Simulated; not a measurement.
# Settings and field gradients in Tl2Hg2PdCl8

Cell: an entry of the Crystallography Open Database (COD), its atoms then relaxed with PBE in this cell.

Space group C2/m (No. 12); a = 11.3580, b = 6.7280, c = 9.7520 Å, β = 109.32°.

| site | Wyckoff | site symmetry | x | y | z |
| --- | --- | --- | --- | --- | --- |
| Tl | 4i | m | 0.3975 | 0.0000 | 0.1621 |
| Hg | 4i | m | 0.1347 | 0.0000 | 0.4033 |
| Pd | 2a | 2/m | 0.0000 | 0.0000 | 0.0000 |
| Cl6 | 4i | m | 0.9162 | 0.0000 | 0.3056 |
| Cl8 | 4i | m | 0.3523 | 0.0000 | 0.5043 |
| Cl10 | 8j | 1 | 0.6374 | 0.2588 | 0.1295 |

One atom of each set is listed; the run and its k-mesh use a cell of 13 atoms with edges of 6.60, 6.60, 9.75 Å.

Reference run. Computed with an electronic-structure code: DFT, PBE, plane waves and PAW, scalar-relativistic, 420 eV cutoff, Γ-centred 5×5×3 k-points, Fermi–Dirac smearing 0.02 eV.

It gives V_zz (10²¹ V/m²) Hg -43.9 (η 0.30), Cl8 23.2 (η 0.10), Pd -19.88 (η 0.00), among others. Each of these runs changes the input as listed (caps on SCF iterations aside):

A. basis.ecutwfc: not typed → 36.7 Ry
B. basis.ecutrho_ratio: not typed → 6
C. accuracy: not typed → 2.5

**Question.** Which of these changes matter for the gradients?

**Answer.** 

```json
{"run": "A", "Hg V_zz (η)": "-43.8 (0.30)", "Cl8 V_zz (η)": "23.1 (0.10)", "Pd V_zz (η)": "-20.2 (0.00)", "largest change of a gradient tensor, all atoms": "0.29", "note": "converged"}
{"run": "B", "Hg V_zz (η)": "-43.9 (0.30)", "Cl8 V_zz (η)": "23.2 (0.10)", "Pd V_zz (η)": "-19.88 (0.00)", "largest change of a gradient tensor, all atoms": "0.00", "note": "converged"}
{"run": "C", "Hg V_zz (η)": "–", "Cl8 V_zz (η)": "–", "Pd V_zz (η)": "–", "largest change of a gradient tensor, all atoms": "–", "note": "refused: unknown variant `2.5`"}
```

Run A moves them most, on Pd (V_zz from -19.88 to -20.2). Run C holds a value of the wrong type.

On the reference run: Spin–orbit coupling is left out, which by the program's warning shifts gradients at and beside Hg and Tl by some per cent, and by up to a factor of two. With these PAW files V_zz is typically within 2 to 3 % of all-electron values, but misses above 10 % occur on Pd.
